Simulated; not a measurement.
Consider the following.

AlP:
Space group F-43m (No. 216); a = b = c = 5.4704 Å, α = β = γ = 90.00°

```json
[
 {"atom": "P", "site": "4c", "symmetry": "-43m", "x": "0.2500", "y": "0.2500", "z": "0.2500"},
 {"atom": "Al", "site": "4a", "symmetry": "-43m", "x": "0.0000", "y": "0.0000", "z": "0.0000"}
]
```
(The calculation used a cell of 2 atoms; values per cell refer to that cell.)

This is the PBEsol-relaxed structure.

### Question
All from plane-wave PAW PBEsol, unless another level is named. Estimate the Born charges (a third of the trace).

### Answer
P -2.23, Al +2.23 e.

### Question
Give the electronic dielectric constant ε∞ (DFPT).

### Answer
8.30.

### Question
What about the Bader charges?

### Answer
P -2.08, Al +2.08 e.

The cell was relaxed with PBEsol under the symmetry of its start.

Potentials: the later of the program's two PAW sets.
